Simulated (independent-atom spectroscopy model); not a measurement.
TeBr₆: photoelectron survey

Material: TeBr₆, density 3.298 g/cm³ (from a DFT-relaxed cell). Simulated survey. Each area is atoms × Dirac-Hartree-Slater cross section × dipole angular factor (unpolarised light) × TPP-2M mean free path, with flat transmission and tabulated elemental binding energies, so there are no chemical shifts. The TPP-2M gap parameter is set to 0, which shortens the paths if the solid is an insulator. Listed are full shells bound by more than 14 eV, with kinetic energy above 150 eV and area above 1 % of the strongest (a doublet is listed only if both partners pass the cuts on binding and kinetic energy, and then whole if its stronger partner passes 1 %); Auger lines and the 2s levels of N, O and F are left out, and shallow levels are bands in real solids.

Conditions: photon energy 1486.7 eV, 54.7° between source and analyser.

```
binding energy (eV)  assignment  relative intensity
               27.0       Br 4s                 6.1
               40.4    Te 4d5/2                11.6
               41.9    Te 4d3/2                 8.1
               69.0    Br 3d5/2                53.8
               70.0    Br 3d3/2                37.0
              103.3       Te 4p                16.3
              169.4       Te 4s                 4.6
              182.0    Br 3p3/2               100.0
              189.0    Br 3p1/2                51.6
              257.0       Br 3s                44.7
              573.0    Te 3d5/2                67.7
              583.4    Te 3d3/2                46.4
              820.8    Te 3p3/2                31.1
              870.8    Te 3p1/2                14.1
             1006.0       Te 3s                 8.4
```
